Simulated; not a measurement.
Relaxed hypothetical Ga (diamond):

```yaml
crystal:
  lattice:
    - [0.00000, 5.88432, 5.88432]
    - [2.94216, 0.00000, 2.94216]
    - [2.94216, 2.94216, 0.00000]
  atoms:
    - { symbol: Ga, position: [0.37500, 0.75000, 0.75000] }
    - { symbol: Ga, position: [0.87500, 0.75000, 0.75000] }
    - { symbol: Ga, position: [0.25000, 0.50000, 0.50000] }
    - { symbol: Ga, position: [0.75000, 0.50000, 0.50000] }
```

A phonon eigenvector at L = (0.5, 0.0, 0.0) is frozen into this cell: atom i moves by Q times the vector below, so Q is the largest atomic displacement, in Å. The cell is held. It is one choice among 2 degenerate patterns. (q is in reciprocal vectors of the primitive cell; the cell shown is doubled to hold the pattern.)

```tsv
atom	x	y	z
Ga1	-0.285	0.520	-0.805
Ga2	0.285	-0.520	0.805
Ga3	-0.285	0.520	-0.805
Ga4	0.285	-0.520	0.805
```

These are PBE (plane waves to 420 eV, PAW, scalar-relativistic) values and carry that method's errors. k mesh 7×14×14 (Γ-centred), Fermi-Dirac smearing 0.05 eV. With partly filled bands, energies and forces of such displacements shift with the k mesh and the smearing. Ga was placed on the diamond prototype; in this space group it isn't among the measured cells at hand, so it is a hypothetical phase, unless it forms under other conditions. Ga was relaxed with its symmetry unable to fall.

| Q (Å) | −dE/dQ from forces (eV/Å) |
|---|---|
| -0.660 | 0.193 |
| -0.550 | 0.155 |
| -0.440 | 0.055 |
| -0.330 | -0.048 |
| -0.220 | -0.101 |
| -0.110 | -0.079 |
| 0.000 | 0.000 |
| 0.110 | 0.079 |
| 0.220 | 0.101 |
| 0.330 | 0.048 |
| 0.440 | -0.055 |
| 0.550 | -0.155 |
| 0.660 | -0.193 |

What harmonic wavenumber does the curvature at Q = 0 give?

28i cm⁻¹. E″ = -0.80 eV/Å², M = Σ mᵢ|uᵢ|² = 278.9 u, ν̃ = 521.5·√(|E″|/M), imaginary since E″ < 0.

(A displaced cell: forces are minus the slopes of the energy, force constants its curvatures, and phonons follow from these.)
